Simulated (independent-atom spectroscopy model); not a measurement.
Model calculation of the specular X-ray reflectivity by Parratt recursion with Névot-Croce roughness and Henke factors; no beam divergence or background; θ is the grazing angle of incidence, not 2θ. Photon energy 8047.8 eV (λ = 1.5406 Å).

Question: A film of Ir lies on MgO (density 3.58 g/cm³, roughness 0.59 nm). What thickness, density and surface roughness give this curve?

| θ (°) | log₁₀ R |
| --- | --- |
| 0.1 | -0.02 |
| 0.15 | -0.02 |
| 0.2 | -0.03 |
| 0.25 | -0.05 |
| 0.3 | -0.06 |
| 0.35 | -0.07 |
| 0.4 | -0.10 |
| 0.45 | -0.13 |
| 0.5 | -0.19 |
| 0.55 | -0.32 |
| 0.6 | -0.64 |
| 0.65 | -1.39 |
| 0.7 | -1.78 |
| 0.75 | -1.42 |
| 0.8 | -1.42 |
| 0.85 | -1.67 |
| 0.9 | -2.18 |
| 0.95 | -3.24 |
| 1 | -2.87 |
| 1.05 | -2.43 |
| 1.1 | -2.34 |
| 1.15 | -2.45 |
| 1.2 | -2.75 |
| 1.25 | -3.34 |
| 1.3 | -5.19 |
| 1.35 | -3.79 |
| 1.4 | -3.34 |
| 1.45 | -3.23 |
| 1.5 | -3.31 |
| 1.55 | -3.56 |
| 1.6 | -4.04 |
| 1.65 | -5.05 |
| 1.7 | -4.94 |
| 1.75 | -4.32 |
| 1.8 | -4.13 |
| 1.85 | -4.15 |
| 1.9 | -4.32 |
| 1.95 | -4.65 |
| 2 | -5.20 |
| 2.05 | -5.75 |

Answer: The curve was made with thickness 11.2 nm, density 19.09 g/cm³ and roughness 0.76 nm. In a fit the fringe spacing fixes the thickness, the fringe contrast, and the critical angle where the film's is the higher one, the density, and the decay at high angle the roughness. Three successive clear minima on this grid, from 0.95° to 1.65°, give λ/(2Δsin θ) ≈ 13 nm without a refraction correction.
